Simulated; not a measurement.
MgF2 (rutile, space group No. 136) at seven volumes, PBEsol (plane waves, PAW), shape and atoms relaxed at each. One row is withheld.

```tsv
V (Å³/atom)	P (GPa)	gap on the k-mesh (eV)
9.993	11.41	7.54
10.322	6.97	7.31
10.651	3.21	7.09
10.981	0.02	6.89
11.310	?	?
11.640	-4.95	6.53
11.969	-6.84	6.37
```

Problem. Fit the shown pressures and predict the withheld one.

Solution. P = (3/2)B₀(x^(7/2) − x^(5/2))[1 + (3/4)(B′ − 4)(x − 1)] with x = (V₀/V)^(2/3). Least squares on the six rows gives V₀ = 10.984 Å³/atom, B₀ = 97.1 GPa, B′ = 4.60. At V = 11.310, x = 0.9807 and P = -2.66 GPa. The run itself gave -2.68 GPa.

Problem. Do the same for the gap.

Solution. A parabola in y = ln(V/V₀) gives E_g = 6.89 + (-6.4)y + (5)y² eV; at y = 0.0292 that is 6.70 eV. The run gave 6.70 eV.

Space group P4_2/mnm (rutile). Symmetry was held in the PBEsol relaxation.

Potentials: the later of the program's two PAW sets.
